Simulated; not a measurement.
The relaxed structure here is a generated cell of NbAs: the first start was made by placing the elements on the sites of a structure type, and the end was not matched to a known phase here, so it may be hypothetical.

The end point of a relaxation of NbAs. Space group I4₁/amd (No. 141), AFLOW prototype AB_tI8_141_a_b ("40", as in NbP). The numbers are results of PBE (plane waves to 420 eV, PAW, scalar-relativistic), not measurements.

```cif
data_As2Nb2
_chemical_formula_sum 'Nb2 As2'
_space_group_name_H-M_alt 'P 1'
_space_group_IT_number 1
_cell_length_a 5.86397
_cell_length_b 5.86397
_cell_length_c 5.86397
_cell_angle_alpha 143.532
_cell_angle_beta 143.532
_cell_angle_gamma 52.528
loop_
_space_group_symop_operation_xyz
  'x, y, z'
loop_
_atom_site_label
_atom_site_type_symbol
_atom_site_fract_x
_atom_site_fract_y
_atom_site_fract_z
_atom_site_occupancy
Nb1 Nb 0.75000 0.25000 0.50000 1
Nb2 Nb 0.00000 0.00000 0.00000 1
As1 As 0.50000 0.50000 0.00000 1
As2 As 0.25000 0.75000 0.50000 1
```

For NbAs, the volume per atom comes out as 17.70 Å³, the density is 7.87 g/cm³ and the band gap is zero (metallic). The density of states at the Fermi level is about 0.96 states/eV/atom (0.05 eV Fermi–Dirac broadening, 18×18×18 k-mesh) and the shortest distances is As–Nb 2.59 Å; Nb–Nb 3.21 Å; As–As 3.21 Å. The k-mesh is 18×18×18.

Band energies at high-symmetry points (eV from the Fermi level; labels of this space group; no spin-orbit coupling), from −5 eV up to 1.8 eV:

| point | energies |
|---|---|
| Γ | -2.57 -2.15 -1.72 -1.72 -1.35 -1.35 -0.47 -0.42 0.55 1.30 1.30 |
| X | -4.38 -4.38 -3.78 -3.78 -2.16 -2.16 -1.10 -1.10 1.76 1.76 1.80 1.80 |
| P | -4.49 -4.49 -3.23 -3.23 -2.96 -2.96 -0.55 -0.55 1.70 1.70 |
| N | -4.33 -4.31 -3.45 -1.36 -0.05 0.12 1.15 1.60 |
| M | -3.39 -3.39 -1.87 -1.87 -1.81 -1.81 -1.05 -1.05 0.03 0.03 0.52 0.52 |
| S | -4.27 -4.19 -3.34 -1.99 -0.27 0.03 1.27 1.51 1.82 |
| S0 | -4.27 -4.19 -3.34 -1.99 -0.27 0.03 1.27 1.51 1.82 |
| R | -4.62 -4.62 -3.69 -3.69 -2.30 -2.30 -0.95 -0.95 1.65 1.65 |

No spin polarisation in the result.

The run could not lose the symmetry of its start: the end is stationary, and may be a saddle point rather than a minimum.

All atoms sit on sites fixed by symmetry, so only the cell could relax.
